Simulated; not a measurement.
A starting guess for MoS2:

```yaml
crystal:
  lattice:
    - [0.00000, 2.98875, 2.98875]
    - [2.98875, 0.00000, 2.98875]
    - [2.98875, 2.98875, 0.00000]
  atoms:
    - { symbol: Mo, position: [0.00000, 0.00000, 0.00000] }
    - { symbol: S, position: [0.25000, 0.25000, 0.25000] }
    - { symbol: S, position: [0.75000, 0.75000, 0.75000] }
```

Question: What pressure does DFT-PBE with PAW potentials find here?

Answer: -6.6 GPa.

Question: Cell and atoms are relaxed under the start's symmetry. What changes?

Answer: The volume shrinks by 5.3 % and the energy changes by -20 meV/atom; space group Fm-3m. Structure at the end of this first relaxation, on a coarse k-mesh:
```yaml
crystal:
  lattice:
    - [0.00000, 2.93548, 2.93548]
    - [2.93548, 0.00000, 2.93548]
    - [2.93548, 2.93548, 0.00000]
  atoms:
    - { symbol: Mo, position: [0.00000, 0.00000, 0.00000] }
    - { symbol: S, position: [0.25000, 0.25000, 0.25000] }
    - { symbol: S, position: [0.75000, 0.75000, 0.75000] }
```

A made-up cell: these elements were put on the sites of a structure type; neither database checked (COD, Materials Project) lists it. It is not the phase usual at ambient conditions (space group No. 160, 194). The cell was relaxed with PBE under the symmetry of its start; its stability against distortions is not shown here. The run is not spin-polarised.

Potentials: the earlier of the program's two PAW sets.
